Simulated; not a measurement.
Nb2OSTe:
```
CELL_PARAMETERS angstrom
      4.08969     0.00000     0.00000
      0.00000     4.08969     0.00000
      0.00000     0.00000    34.00000
ATOMIC_POSITIONS crystal
  O  0.00000 0.00000 0.47768
  Nb 0.50000 0.00000 0.49381
  Nb 0.00000 0.50000 0.49381
  Te 0.50000 0.50000 0.55340
  S  0.50000 0.50000 0.44660
```
The layer is periodic in x and y and isolated along z.

Relaxed with PBE. Special points in fractions of this cell's reciprocal vectors: M (0.500, 0.500, 0.000); Γ (0.000, 0.000, 0.000); X (0.000, 0.500, 0.000).

Question: List the band energies nearest the Fermi level at these points for PBE with spin–orbit coupling in a plane-wave PAW code.

Answer: In eV from the Fermi level; about four levels below and three above (degenerate sets whole), none deeper than 8.9 eV; points with the same levels are listed once.

```
k                    below                above
-  -----------------------  -------------------
M  -1.29 -1.29 -0.51 -0.51  1.38 1.38 1.88 1.88
Γ  -1.77 -1.77 -0.28 -0.28  0.27 0.27 1.64 1.64
X  -0.67 -0.67 -0.14 -0.14  0.15 0.15 0.64 0.64
```

Space group P4mm (V2Se2O-type). The layer was typed in or built on a layer type; whether it exists free-standing was not checked. The cell was relaxed with PBE under the symmetry of its start; its stability against distortions is not shown here. The workflow began spin-polarised and lost its moments.

Potentials: the later of the program's two PAW sets.
